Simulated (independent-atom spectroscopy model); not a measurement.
**X-ray reflectivity of TiN / MgO**

Model calculation of the specular X-ray reflectivity by Parratt recursion with Névot-Croce roughness and Henke factors; no beam divergence or background; θ is the grazing angle of incidence, not 2θ. Photon energy 8047.8 eV; layers from the top.

```tsv
layer	density (g/cm³)	thickness (nm)	roughness of its top (nm)
TiN	4.85	7.31	0.18
MgO	3.58	substrate	0.69
```

(θ (°), log₁₀ R): (0.100, -0.02), (0.150, -0.03), (0.200, -0.05), (0.250, -0.08), (0.300, -0.51), (0.350, -0.84), (0.400, -1.12), (0.450, -1.40), (0.500, -1.69), (0.550, -1.99), (0.600, -2.29), (0.650, -2.54), (0.700, -2.72), (0.750, -2.80), (0.800, -2.84), (0.850, -2.87), (0.900, -2.92), (0.950, -3.00), (1.000, -3.10), (1.050, -3.22), (1.100, -3.37), (1.150, -3.51), (1.200, -3.64), (1.250, -3.74), (1.300, -3.80), (1.350, -3.83), (1.400, -3.86), (1.450, -3.88), (1.500, -3.92), (1.550, -3.98), (1.600, -4.05), (1.650, -4.13), (1.700, -4.21), (1.750, -4.30), (1.800, -4.37), (1.850, -4.43), (1.900, -4.47), (1.950, -4.51), (2.000, -4.54), (2.050, -4.57), (2.100, -4.61), (2.150, -4.66), (2.200, -4.71), (2.250, -4.76), (2.300, -4.82), (2.350, -4.87), (2.400, -4.92), (2.450, -4.97), (2.500, -5.01), (2.550, -5.04), (2.600, -5.08), (2.650, -5.11), (2.700, -5.15), (2.750, -5.19), (2.800, -5.23), (2.850, -5.27), (2.900, -5.31), (2.950, -5.36), (3.000, -5.39), (3.050, -5.43)

The reflectivity stays below one half from 0.3° on. Away from its ends the grid shows no minima deeper than 0.02 in log₁₀ R, and log₁₀ R is -5.4 at 3.05°.
